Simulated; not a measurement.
YbSi2Rh2 in space group I4/mmm (No. 139; Yb on 2a, Si on 4e, Rh on 4d) under volume change, LDA in a plane-wave PAW code, shape and atoms relaxed at each volume.

| V (Å³/atom) | E − E(relaxed) (meV/atom) | P (GPa) |
|---|---|---|
| 14.170 | 76.1 | 19.09 |
| 14.637 | 31.7 | 11.58 |
| 15.104 | 7.4 | 5.27 |
| 15.571 | 0.0 | 0.00 |
| 16.038 | 6.6 | -4.40 |
| 16.505 | 24.9 | -8.03 |
| 16.972 | 52.8 | -10.98 |

Q: What does a third-order Birch–Murnaghan fit give for V₀, B₀ and B′?

A: V₀ = 15.57 Å³/atom, B₀ = 159 GPa, B′ = 5.1.

The workflow started from a Materials Project entry (that database holds measured and hypothetical structures alike); the Crystallography Open Database copy checked does not list it. Whether it is the stable phase at ambient conditions was not checked. The cell was relaxed with LDA under the symmetry of its start; whether a distortion lowers the energy is not shown. No spin polarisation was allowed. The 4f shell is in the valence. No Hubbard U is applied. Scalar-relativistic: spin–orbit coupling is off unless named, which matters more the heavier the elements.

Potentials: the later of the program's two PAW sets.
